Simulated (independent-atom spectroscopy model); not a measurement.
X-ray reflectivity of NbN / SiC

Simulated: specular X-ray reflectivity by Parratt recursion with Névot-Croce roughness and Henke factors; no beam divergence or background; θ is the grazing angle of incidence, not 2θ. Photon energy 10000 eV; layers from the top.

| layer | density (g/cm³) | thickness (nm) | roughness of its top (nm) |
| --- | --- | --- | --- |
| NbN | 8.24 | 9.61 | 0.5 |
| SiC | 3.21 | substrate | 0.98 |

| θ (°) | log₁₀ R |
| --- | --- |
| 0.1 | -0.01 |
| 0.15 | -0.02 |
| 0.2 | -0.03 |
| 0.25 | -0.10 |
| 0.3 | -0.23 |
| 0.35 | -0.51 |
| 0.4 | -1.01 |
| 0.45 | -1.81 |
| 0.5 | -2.36 |
| 0.55 | -2.08 |
| 0.6 | -2.04 |
| 0.65 | -2.19 |
| 0.7 | -2.49 |
| 0.75 | -2.91 |
| 0.8 | -3.25 |
| 0.85 | -3.24 |
| 0.9 | -3.16 |
| 0.95 | -3.20 |
| 1 | -3.33 |
| 1.05 | -3.55 |
| 1.1 | -3.80 |
| 1.15 | -3.97 |
| 1.2 | -4.03 |
| 1.25 | -4.06 |
| 1.3 | -4.12 |
| 1.35 | -4.24 |
| 1.4 | -4.39 |
| 1.45 | -4.55 |
| 1.5 | -4.68 |
| 1.55 | -4.77 |
| 1.6 | -4.86 |
| 1.65 | -4.95 |
| 1.7 | -5.05 |
| 1.75 | -5.17 |
| 1.8 | -5.30 |
| 1.85 | -5.41 |
| 1.9 | -5.52 |
| 1.95 | -5.63 |
| 2 | -5.73 |
| 2.05 | -5.84 |

The reflectivity stays below one half from 0.35° on. Away from its ends the grid shows 2 minima deeper than 0.02 in log₁₀ R, and log₁₀ R is -5.8 at 2.05°.
